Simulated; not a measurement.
ZnS:
Space group Fm-3m (No. 225); a = b = c = 4.9664 Å, α = β = γ = 90.00°

```csv
atom,site,symmetry,x,y,z
Zn,4a,m-3m,0.0000,0.0000,0.0000
S,4b,m-3m,0.5000,0.5000,0.5000
```
(The calculation used a cell of 2 atoms; values per cell refer to that cell.)

Relaxed with LDA.

Q: Decompose the optical modes at the zone centre into irreducible representations, and say which are infrared and Raman allowed.

A: Point group m-3m: Γ_opt = T1u. Infrared: T1u. Raman: none.

Q: Assign frequencies (DFPT, DFT-LDA with PAW potentials).

A: T1u 121 cm⁻¹.

This is a known high-pressure phase of the composition, computed here at zero pressure and temperature. Symmetry was held in the LDA relaxation. At this level the phase is dynamically unstable (imaginary phonons). As this level gives no gap, phonon frequencies hold no LO–TO term and depend on the k-mesh and smearing (Fermi–Dirac, 0.1 eV here).

Potentials: the later of the program's two PAW sets.
